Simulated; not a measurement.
Unnamed-code input:

Unnamed-code input:
```yaml
crystal:
  lattice:
    - [6.9750182775, 2.0028129027, 0.0]
    - [-6.9750182775, 2.0028129027, 0.0]
    - [-1.0798443754, 0.0, 9.6014312242]
  atoms:
    - { symbol: Te, position: [0.0270976712, 0.9729023288, 0.2833593341] }
    - { symbol: Te, position: [0.9729023288, 0.0270976712, 0.7166406659] }
    - { symbol: Te, position: [0.7821567519, 0.2178432481, 0.3417973918] }
    - { symbol: Te, position: [0.2178432481, 0.7821567519, 0.6582026082] }
    - { symbol: Te, position: [0.3778347488, 0.6221652512, 0.0388276123] }
    - { symbol: Te, position: [0.6221652512, 0.3778347488, 0.9611723877] }
    - { symbol: As, position: [0.6134745226, 0.3865254774, 0.4475566127] }
    - { symbol: As, position: [0.3865254774, 0.6134745226, 0.5524433873] }
    - { symbol: As, position: [0.2005068909, 0.7994931091, 0.1419912179] }
    - { symbol: As, position: [0.7994931091, 0.2005068909, 0.8580087821] }
kpoints:
  mp_grid: { grid: [7, 7, 3] }
basis: { xc_grid: 2 }
hamiltonian:
  xc: lda
  pseudopotentials: { kind: paw }
scf:
  occupations: { method: gaussian, width: 0.01 }
relax:
  f_tol: 0.002
  max_steps: 60
  cell: { stress_tol: 0.008 }
output: { eigenvalues: true }
```

Output (shortened):

```
Relaxation: its limit of steps is 60 (relax.max_steps)
Pseudopotentials: kind: paw
Pseudopotential: Te, paw, valence charge 16
Pseudopotential: As, paw, valence charge 15
Functional definition: SPW92
Crystal: 10 atoms, lattice volume = 268.257 Å³
Basis set: ecut = 420 eV, 5239 PW (Γ), exchange–correlation on 100×100×144 points (8 copies of the dense FFT grid, shifted against one another)
Bands: 94, of which v1, the nominal top of the filled ones, is band 78 counted from 1 (77 counted from 0)
Symmetry: 4 space group operations
Space group: C2/m (ITA 12), of the structure as read, at distance tolerance 6.4e-5 Å
k-points: 44 of 147
PAW frozen core: Te, regenerated for the run's functional, and the local potential with it
PAW frozen core: As, regenerated for the run's functional, and the local potential with it
Initial wavefunctions: pseudopotential atomic-orbital guess
Eigensolver: davidson
Functional: x = slater, c = lda
all-band conjugate gradients solve this SCF's bands
SCF 1 converged in 7 iterations: F = -60057.991977 eV  dr2 = 3.65e-8
relax step   1: F+E_penalty+E_count = -60057.99197687 eV  Δ(F+E_penalty+E_count) = +0.000e0 eV  max|allowed force component| = 1.395e-2 eV/Å  Δτ_max = 0.0000 Å  P = -0.032 GPa  Ω = 268.257 Å³  (7 SCF iters, dr2 threshold 1.00e-7 eV, accepted)
density extrapolation: transplant  |δρ|_rms = 1.418e-2 e/Å³  SAD shift = 3.258e-2 e/Å³
Crystal: 10 atoms, lattice volume = 267.775 Å³
Basis set: ecut = 420 eV, 5229 PW (Γ), exchange–correlation on 100×100×144 points (8 copies of the dense FFT grid, shifted against one another)
Initial density: handed on by an earlier stage of this run
Initial wavefunctions: those handed on with the density
SCF 2 converged in 6 iterations: F = -60057.992205 eV  dr2 = 2.84e-10
relax step   2: F+E_penalty+E_count = -60057.99220511 eV  Δ(F+E_penalty+E_count) = -2.282e-4 eV  max|allowed force component| = 9.083e-3 eV/Å  Δτ_max = 0.0090 Å  P = +0.032 GPa  Ω = 267.775 Å³  energy of the carried Pulay correction = +1.163e-4 eV  (6 SCF …
density extrapolation: transplant  |δρ|_rms = 1.420e-2 e/Å³  SAD shift = 1.262e-2 e/Å³
Crystal: 10 atoms, lattice volume = 268.080 Å³
Basis set: ecut = 420 eV, 5237 PW (Γ), exchange–correlation on 100×100×144 points (8 copies of the dense FFT grid, shifted against one another)
SCF 3 converged in 6 iterations: F = -60057.992248 eV  dr2 = 1.74e-10
relax step   3: F+E_penalty+E_count = -60057.99224821 eV  Δ(F+E_penalty+E_count) = -4.310e-5 eV  max|allowed force component| = 5.438e-3 eV/Å  Δτ_max = 0.0044 Å  P = +0.001 GPa  Ω = 268.080 Å³  energy of the carried Pulay correction = +4.272e-5 eV  (6 SCF …
density extrapolation: transplant  |δρ|_rms = 1.419e-2 e/Å³  SAD shift = 9.678e-3 e/Å³
Crystal: 10 atoms, lattice volume = 268.055 Å³
Basis set: ecut = 420 eV, 5233 PW (Γ), exchange–correlation on 100×100×144 points (8 copies of the dense FFT grid, shifted against one another)
SCF 4 converged in 6 iterations: F = -60057.992273 eV  dr2 = 1.56e-10
relax step   4: F+E_penalty+E_count = -60057.99227344 eV  Δ(F+E_penalty+E_count) = -2.523e-5 eV  max|allowed force component| = 4.451e-3 eV/Å  Δτ_max = 0.0033 Å  P = -0.003 GPa  Ω = 268.055 Å³  energy of the carried Pulay correction = +4.879e-5 eV  (6 SCF …
density extrapolation: transplant  |δρ|_rms = 1.418e-2 e/Å³  SAD shift = 4.247e-3 e/Å³
Crystal: 10 atoms, lattice volume = 268.036 Å³
SCF 5 converged in 6 iterations: F = -60057.992285 eV  dr2 = 4.40e-11
relax step   5: F+E_penalty+E_count = -60057.99228489 eV  Δ(F+E_penalty+E_count) = -1.145e-5 eV  max|allowed force component| = 2.177e-3 eV/Å  Δτ_max = 0.0015 Å  P = +0.002 GPa  Ω = 268.036 Å³  energy of the carried Pulay correction = +5.335e-5 eV  (6 SCF …
density extrapolation: transplant  |δρ|_rms = 1.418e-2 e/Å³  SAD shift = 1.145e-3 e/Å³
Crystal: 10 atoms, lattice volume = 268.048 Å³
SCF 6 converged in 6 iterations: F = -60057.992284 eV  dr2 = 3.60e-12
relax step   6: F+E_penalty+E_count = -60057.99228399 eV  Δ(F+E_penalty+E_count) = +8.943e-7 eV  max|allowed force component| = 1.510e-4 eV/Å  Δτ_max = 0.0004 Å  P =  0.000 GPa  Ω = 268.048 Å³  energy of the carried Pulay correction = +5.050e-5 eV  (6 SCF …
Crystal: 10 atoms, lattice volume = 268.048 Å³
Initial wavefunctions: pseudopotential atomic-orbital guess (no wavefunctions were taken with the density)
SCF 7 converged in 9 iterations: F = -60057.992229 eV  dr2 = 1.49e-16
relax step   7: F+E_penalty+E_count = -60057.99222857 eV  Δ(F+E_penalty+E_count) = +5.542e-5 eV  max|allowed force component| = 1.517e-4 eV/Å  Δτ_max = 0.0000 Å  P =  0.000 GPa  Ω = 268.048 Å³  stress off target by 1.07e-3 GPa  SCF on the basis re-selected at …
SCF converged after 9 iterations
Stability not checked: this state was not tested for a lower state beside it, because too few of the mixer's solves of this state at the end of the SCF gave a …
Free energy (F): -60057.992229 eV
Harris-Foulkes:  -60057.992229 eV  (|F-HF|=1.46e-11)
Internal energy: -60057.992229 eV  (E = F + TS)
E sigma→0 (E₀):  -60057.992229 eV
Fermi energy:    10.099978 eV
--- Per-component energies (eV) ---
  E_band       = -2431.369241
  E_kinetic    = 1504.672325
  E_local      = -14208.598464  (includes V_loc(G=0)·N_el)
  E_nonlocal   = -4491.306329
  E_hartree    = 8546.944321
  E_xc         = -1062.120015
  E_vxc        = -951.014855  (∫ρ·V_xc dr)
  E_paw        = -34069.419166  (= ΣΔE_a)
  E_vpaw       = -1379.009430  (= ΣTr[D̂ρ^β])
  E_aug_tail   = -0.001130  (compensation charges beyond the density's cutoff)
  E_ewald      = -16290.536658
  E_core_change = 12.372887  (= ΣΔE_core)
  E_smearing   =  0.000000  (= −TS)
  E_closure    =  0.000000  (closes the sum)
  Σ components = -60057.992229   (vs F -60057.992229, Δ=0.00e0)
--- Forces (eV/Å), atoms counted from 1 ---
  atom   1  Te     0.00013628     0.00000000     0.00015171
  atom   2  Te    -0.00013628     0.00000000    -0.00015171
  atom   3  Te    -0.00000833     0.00000000    -0.00006458
  atom   4  Te     0.00000833     0.00000000     0.00006458
  atom   5  Te     0.00009826     0.00000000    -0.00002948
  atom   6  Te    -0.00009826     0.00000000     0.00002948
  atom   7  As    -0.00007609     0.00000000    -0.00007099
  atom   8  As     0.00007609     0.00000000     0.00007099
  atom   9  As    -0.00013523     0.00000000     0.00003079
  atom  10  As     0.00013523     0.00000000    -0.00003079
  max |Σ_I F_I| component: 0.0 eV/Å
--- Stress (GPa, compression-positive) ---
       -0.000347       0.000000      -0.000831
        0.000000      -0.000259       0.000000
       -0.000831       0.000000      -0.000124
  P = ⅓ Tr σ = -0.0002 GPa (-0.002 kbar)
  The stress holds the Pulay correction. Without it, at fixed plane waves, as pw.x and ABINIT print it: P = -0.0389 GPa
  The stress includes an estimate of the error left by incomplete SCF convergence (largest component  0.0000 GPa; it does not cover the PAW one-centre terms).
--- Band table (eV; the first three rows and the last of 44) ---
  k-point 0: bands = ["-26.9330", "-26.9330", "-26.9237", "-26.9237", "-26.9163", "-26.9162", "-26.9042", "-26.9014", "-26.8835", "-26.8820", "-26.8485", "-26.8484", "-26.8377", "-26.8374", "-26.8266", "-26.8252", "-26.8213", "-26.8212", "-26.8200", …
  k-point 1: bands = ["-26.9330", "-26.9330", "-26.9237", "-26.9237", "-26.9163", "-26.9162", "-26.9042", "-26.9014", "-26.8836", "-26.8820", "-26.8485", "-26.8484", "-26.8377", "-26.8374", "-26.8265", "-26.8253", "-26.8212", "-26.8212", "-26.8203", …
  k-point 2: bands = ["-26.9330", "-26.9329", "-26.9232", "-26.9232", "-26.9155", "-26.9154", "-26.9041", "-26.9016", "-26.8836", "-26.8823", "-26.8487", "-26.8485", "-26.8378", "-26.8374", "-26.8265", "-26.8257", "-26.8209", "-26.8202", "-26.8192", …
  k-point 43: bands = ["-26.9327", "-26.9327", "-26.9238", "-26.9237", "-26.9164", "-26.9163", "-26.9042", "-26.9014", "-26.8836", "-26.8821", "-26.8484", "-26.8483", "-26.8380", "-26.8376", "-26.8251", "-26.8251", "-26.8216", "-26.8198", "-26.8197", …
  band table: 94 of 94 bands, residual norms ≤ 1.0e-3 eV
--- Relaxed structure (6 steps of the walk, 6 accepted, 1 SCFs on fresh bases) ---
  F+E_penalty+E_count = -60057.99222857 eV   max|allowed force component| = 1.517e-4 eV/Å   (the final SCF, on the basis selected at the relaxed cell)
to start a new deck from the relaxed geometry:
  cell:  # Å, volume = 268.0479 Å³
    - [6.976096612236723, 2.0037594054935313, 0.001790292473860026]
    - [-6.976096612236723, 2.0037594054935313, -0.0017902924738600256]
    - [-1.0775468995051463, 1.026927411886618e-18, 9.587643975428772]
  atoms:
    - { symbol: Te, position: [0.027041393759694176, 0.9729586062403061, 0.2838136610996979] }
    - { symbol: Te, position: [0.9729586062403061, 0.027041393759694235, 0.7161863389003021] }
    - { symbol: Te, position: [0.781865589508339, 0.21813441049166127, 0.3417158548392043] }
    - { symbol: Te, position: [0.2181344104916612, 0.781865589508339, 0.6582841451607958] }
    - { symbol: Te, position: [0.3778185396189321, 0.6221814603810681, 0.039586469805040506] }
    - { symbol: Te, position: [0.6221814603810683, 0.377818539618932, 0.9604135301949596] }
    - { symbol: As, position: [0.6135518576015473, 0.386448142398453, 0.44805070425650867] }
    - { symbol: As, position: [0.3864481423984531, 0.6135518576015472, 0.5519492957434915] }
    - { symbol: As, position: [0.19987768672919867, 0.8001223132708016, 0.14149629520346363] }
    - { symbol: As, position: [0.8001223132708015, 0.19987768672919876, 0.8585037047965364] }
```

Cost: roughly 9 core-minutes on shared cores.

The workflow started from a Materials Project entry (that database holds measured and hypothetical structures alike); the Crystallography Open Database files this formula in space group No. 12, but the cells were not matched. Whether it is the stable phase at ambient conditions was not checked. The LDA relaxation kept the symmetry of its start; whether a distortion lowers the energy is not shown. A crystal of weakly bound chains computed without a dispersion correction: the cell and the soft elastic constants depend strongly on that. Spin–orbit coupling is left out wherever it is not named.

Potentials: the later of the program's two PAW sets.

The unnamed code is a plane-wave DFT program.
